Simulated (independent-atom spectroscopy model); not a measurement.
La₂TiCrO₆: electron backscattering and penetration

Material: La₂TiCrO₆, density 6.237 g/cm³ (from a DFT-relaxed cell). Simulated by single-scattering Monte Carlo in a thick homogeneous target (6000 tracks per energy, so values carry statistical noise): Dirac partial-wave elastic cross sections of free atoms and continuous slowing down by the Joy-Luo formula, without straggling or secondary electrons. Tracks are followed down to 3 % of the beam energy or 100 eV, whichever is larger.

Beam tilt 0° from the normal.

```
beam (keV)  backscatter coefficient  mean exit energy / beam energy  depth holding 99 % of tracks (nm)  median deposition depth (nm)  radius holding 90 % of exits (nm)
         2                     0.30                            0.70                                 42                            13                                 20
         7                     0.30                            0.70                                270                            86                                140
        25                     0.33                            0.71                               2200                           660                               1200
```

Run: 1.0 s of CPU time on 1 thread of Intel(R) Xeon(R) Processor @ 2.60GHz (shared host), peak memory 0.87 GiB.
